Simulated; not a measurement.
**TiRu₃: what symmetry allows forces and stress to be**

```yaml
crystal:
  lattice:
    - [3.85958, 0.00000, 0.00000]
    - [0.00000, 3.85958, 0.00000]
    - [0.00000, 0.00000, 3.85958]
  atoms:
    - { symbol: Ti, position: [0.00000, 0.00000, 0.00000] }
    - { symbol: Ru, position: [0.50000, 0.59716, 0.00000] }
    - { symbol: Ru, position: [0.50000, 0.00000, 0.50000] }
    - { symbol: Ru, position: [0.00000, 0.50000, 0.50000] }
```

Level of theory: DFT PBE, scalar-relativistic, plane waves, PAW.

Settings: cutoff 420 eV, Γ-centred mesh 10×10×10 on the computed 4-atom cell, Gaussian smearing of 0.10 eV; no spin polarisation.

This distorted cell has space group Pmm2, with 4 operations.

**Question.** Without a calculation: in which directions can each atom feel a force?

**Answer.** A force must be left unchanged by every operation that keeps its atom in place, so it lies in the space that those operations leave fixed. Atoms that the group maps onto each other feel forces of one size.
```json
{"atom": "Ti1", "site symmetry": "mm2", "operations at the site": "4", "equivalent to atom": "1", "allowed force (Cartesian)": "along (0.00, 1.00, 0.00)"}
{"atom": "Ru2", "site symmetry": "mm2", "operations at the site": "4", "equivalent to atom": "2", "allowed force (Cartesian)": "along (0.00, 1.00, 0.00)"}
{"atom": "Ru3", "site symmetry": "mm2", "operations at the site": "4", "equivalent to atom": "3", "allowed force (Cartesian)": "along (0.00, 1.00, 0.00)"}
{"atom": "Ru4", "site symmetry": "mm2", "operations at the site": "4", "equivalent to atom": "4", "allowed force (Cartesian)": "along (0.00, 1.00, 0.00)"}
```

That leaves 4 independent force components of 12, tied by 1 condition that the forces sum to zero, so 3 remain. A relaxation in this cell that keeps the symmetry moves the atoms in these directions alone.

**Question.** And the stress tensor?

**Answer.** It must be invariant under the point group, which leaves 3 independent components: yz, xz, xy vanish.

**Question.** Do the computed values obey this?

**Answer.** Yes. Forces (eV/Å):
```
Ti1  0.000  1.175  0.000
Ru2  0.000 -2.755  0.000
Ru3  0.000  1.645  0.000
Ru4  0.000 -0.065  0.000
```

Stress (GPa, compression positive, xx yy zz yz xz xy): 6.15 3.83 5.49 0.00 0.00 0.00. The program imposes the same operations on density, forces and stress, so this confirms the analysis and is no independent test of the calculation.

Spin polarisation was left out, and a magnetic state may lie lower.

The PBE single point behind this (4 atoms in its input) took 41 s of wall time on one thread (processor not recorded). The program was a development build.
